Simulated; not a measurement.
Task: Yb (fcc (Cu type), Fm-3m) is relaxed with LDA in a plane-wave PAW code. What lattice parameters of the conventional cell result?

Result: a = 4.915 Å.

Its a lies far below the tabulated measurement of 5.49 Å. The 4f shell stays nearly full (13.8 electrons), as in divalent ytterbium, so a change of valence doesn't explain the difference.

The LDA relaxation kept the symmetry of its start. The workflow began spin-polarised and lost its moments. The volume lies over 15 % below that of the usual cell of this phase: another minimum, or an error of the functional. The 4f shell is in the valence. No Hubbard U is applied. Spin–orbit coupling is left out wherever it is not named.

Potentials: the earlier of the program's two PAW sets. The files were generated under PBE; for other functionals the program regenerates the frozen cores, and for LDA and PBEsol the local potential too.
